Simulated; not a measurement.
## How far is this Hf₃Ta₂F from the hull?

Computed with DFT PBE, scalar-relativistic, plane waves, PAW. Settings: cutoff 420 eV, Γ-centred meshes spaced at most about 0.3 Å⁻¹, and about 0.25 Å⁻¹ or finer for metals (2π included), Gaussian smearing. No spin polarisation.

Formation energies are uncorrected and refer to the elements' standard structures at the same level (F₂ as a molecule).

These are static total energies at zero pressure. These runs have no spin–orbit coupling, which can matter for Hf and Ta. A magnetic state wasn't ruled out in cells without spin, among them Hf3Ta2F P4/mmm.

The competitors are the elements and 5 reference phases of this chemical system (from databases or known types: Hf3Ta, HfF4, HfTa, TaF3, TaF5), relaxed at the same level; other known phases may be missing.

The candidate was reached from: Pr3MgAl2 type (P4/mmm).

```cif
data_structure
_symmetry_space_group_name_H-M 'P 1'
_symmetry_Int_Tables_number 1
_cell_length_a 2.9957
_cell_length_b 2.9957
_cell_length_c 12.6207
_cell_angle_alpha 90.000
_cell_angle_beta 90.000
_cell_angle_gamma 90.000
_cell_volume 113.26
loop_
_atom_site_label
_atom_site_type_symbol
_atom_site_fract_x
_atom_site_fract_y
_atom_site_fract_z
_atom_site_occupancy
Hf1 Hf 0.50000 0.50000 0.15000 1
Hf2 Hf 0.50000 0.50000 0.50000 1
Hf3 Hf 0.50000 0.50000 0.85000 1
Ta1 Ta 0.00000 0.00000 0.31713 1
Ta2 Ta 0.00000 0.00000 0.68287 1
F1 F 0.00000 0.00000 0.00000 1
```

Question: Into what would it decompose?

Answer: Its formation energy is -0.298 eV/atom. The lowest competing mixture at this composition is this:

| phase | space group | source | share of atoms | ΔE_f (eV/atom) |
| --- | --- | --- | --- | --- |
| Hf | - | element | 0.4583 | -0.0012 |
| Ta | - | element | 0.3333 | -0.0011 |
| HfF4 | C2/c (No. 15) | Materials Project | 0.2083 | -3.710 |

The lowest database cells of Hf (-0.0012) and Ta (-0.0011) lie slightly below the reference, hence the non-zero entries.

The mixture lies at -0.774 eV/atom, and the candidate lies 0.48 eV/atom above it. The candidate matches no cell in the subsets of the Crystallography Open Database and the Materials Project at hand. A phase this far over the hull is unlikely to be made.
